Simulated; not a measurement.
## From formation energies to a reaction energy: Zn3BiO

Computed with an electronic-structure code, DFT PBE, scalar-relativistic, plane waves, PAW. All cells share a 420 eV cutoff and Γ-centred k meshes spaced at most about 0.3 Å⁻¹ (about 0.25 or finer for metals, 2π included). No spin polarisation.

Energies over the elements count from the elements' standard structures at the same level (O₂ as a molecule), with no fitted energy shifts.

These are static total energies at zero pressure. These runs have no spin–orbit coupling, which can matter for Bi.

A trial structure of Zn3BiO (reached from: random cell; relaxed: space group P-62m (No. 189), a = 4.976 Å, c = 4.962 Å) has a formation energy of -0.052 eV/atom. At its composition the lowest mixture among the elements and 11 reference phases computed alike (others may be missing) consists of these:

| phase | source | ΔE_f (eV/atom) |
| --- | --- | --- |
| Zn (solid) | element | -0.004 |
| Bi (solid) | element | -0.002 |
| ZnO (P6_3mc) | COD | -1.424 |

The lowest database cells of Zn (-0.004) and Bi (-0.002) lie slightly below the reference, hence the non-zero entries.

Question: Write the balanced decomposition and find its energy per atom, per formula unit and per mole of formula units.

Answer: Balancing Zn, Bi and O gives Zn3BiO → 2 Zn + Bi + ZnO. The left side holds 5 atoms, and the products take 2/5 (Zn), 1/5 (Bi) and 2/5 (ZnO) of them. The mixture therefore lies at 2/5 × (-0.004) + 1/5 × (-0.002) + 2/5 × (-1.424) = -0.572 eV/atom. The reaction energy is -0.572 − (-0.052) = -0.520 eV/atom. Times 5 atoms that is -2.600 eV per Zn3BiO, and times 96.485 it is -251 kJ per mole of Zn3BiO. Decomposition is downhill, so the trial structure is unstable against this mixture.
